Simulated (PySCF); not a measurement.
Data sheet of the cation H2ClSi⁺ (SMILES [SiH2+]Cl, charge +1, singlet)

```json
[
 {"quantity": "highest occupied level", "value": "-15.69 eV", "level": "B3LYP/def2-TZVPD, PySCF", "conditions": "[1]"},
 {"quantity": "highest occupied level", "value": "-17.34 eV", "level": "CAM-B3LYP/def2-TZVPD, PySCF", "conditions": "[2]"},
 {"quantity": "highest occupied level", "value": "-19.16 eV", "level": "HF/def2-TZVPD, PySCF", "conditions": "[1]"},
 {"quantity": "highest occupied level", "value": "-14.63 eV", "level": "PBE/def2-TZVPD, PySCF", "conditions": "[2]"},
 {"quantity": "highest occupied level", "value": "-18.39 eV", "level": "ωB97X/def2-TZVPD, PySCF", "conditions": "[2]"},
 {"quantity": "mean static polarisability", "value": "33.0 bohr³", "level": "B3LYP/def2-TZVPD, PySCF", "conditions": "[1]"},
 {"quantity": "mean static polarisability", "value": "32.2 bohr³", "level": "CAM-B3LYP/def2-TZVPD, PySCF", "conditions": "[2]"},
 {"quantity": "mean static polarisability", "value": "30.9 bohr³", "level": "HF/def2-TZVPD, PySCF", "conditions": "[1]"},
 {"quantity": "mean static polarisability", "value": "33.3 bohr³", "level": "PBE/def2-TZVPD, PySCF", "conditions": "[2]"},
 {"quantity": "mean static polarisability", "value": "31.9 bohr³", "level": "ωB97X/def2-TZVPD, PySCF", "conditions": "[2]"},
 {"quantity": "orbital gap", "value": "5.92 eV", "level": "B3LYP/def2-TZVPD, PySCF", "conditions": "[1]"},
 {"quantity": "orbital gap", "value": "8.91 eV", "level": "CAM-B3LYP/def2-TZVPD, PySCF", "conditions": "[2]"},
 {"quantity": "orbital gap", "value": "13.09 eV", "level": "HF/def2-TZVPD, PySCF", "conditions": "[1]"},
 {"quantity": "orbital gap", "value": "4.18 eV", "level": "PBE/def2-TZVPD, PySCF", "conditions": "[2]"},
 {"quantity": "orbital gap", "value": "11.09 eV", "level": "ωB97X/def2-TZVPD, PySCF", "conditions": "[2]"}
]
```

[1] gas phase, geometry PBE-D3(BJ)/def2-TZVP. [2] gas phase, geometry B3LYP-D3(BJ)/def2-TZVP.

Read each number with its level of theory.
